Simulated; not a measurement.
Notes on ThGa

```
CELL_PARAMETERS angstrom
5.66338 0.00000 0.00000
0.00000 3.48347 0.00000
-2.12288 0.00000 8.20857
ATOMIC_POSITIONS crystal
Th 0.26300 0.50000 0.33600
Th 0.73700 0.50000 0.66400
Ga 0.23400 0.00000 0.66000
Ga 0.76600 0.00000 0.34000
Th 0.50000 0.50000 0.00000
Ga 0.00000 0.00000 0.00000
```

The numbers come from plane-wave PAW DFT: PBE, no spin polarisation, 420 eV, 5×7×3 Γ-centred k points, gaussian occupations (width 0.0137 eV). Nothing was relaxed.

**Electronic structure.** It is a metal, with about 6.4 states/eV a cell as the mean within 0.25 eV of the Fermi level, mostly Th d (54 %), Th f (19 %) and Ga p (18 %).
**Charges.** Bader charges in e: Th +0.84 to +0.88, Ga -0.86. In the mean Th gives up most and Ga takes most.
**Contacts.** Ga–Ga at 3.28 Å: least valence density 0.14 e/Å³ and ELF 0.44 there. Th–Ga at 3.29 Å: least valence density 0.16 e/Å³ and ELF 0.26 there. Th–Th at 3.35 Å: least valence density 0.19 e/Å³ and ELF 0.16 there. These are pseudo-fields; inside the PAW spheres they differ from the all-electron ones.
**Stress.** The pressure is -5.0 GPa (compression positive), so with the atoms held at these fractions the cell would first shrink. The principal stresses -6.4, -4.3, -4.2 GPa differ, so its shape would change too.
**Forces.** The largest is on Th2 (and as large on other atoms): 0.67 eV/Å, components (0.59, 0.00, 0.33). It makes 100° with the line to a nearest neighbour, Ga4 at 3.29 Å.

Origin: a known structure type with other elements, at an estimated volume, so it need not be a known compound. Caveats: many states at the Fermi level without spin polarisation, so a magnetic state may lie lower.

The run behind this (6 atoms in its input) took 72 s of wall time on one thread (processor not recorded). The program was a development build.
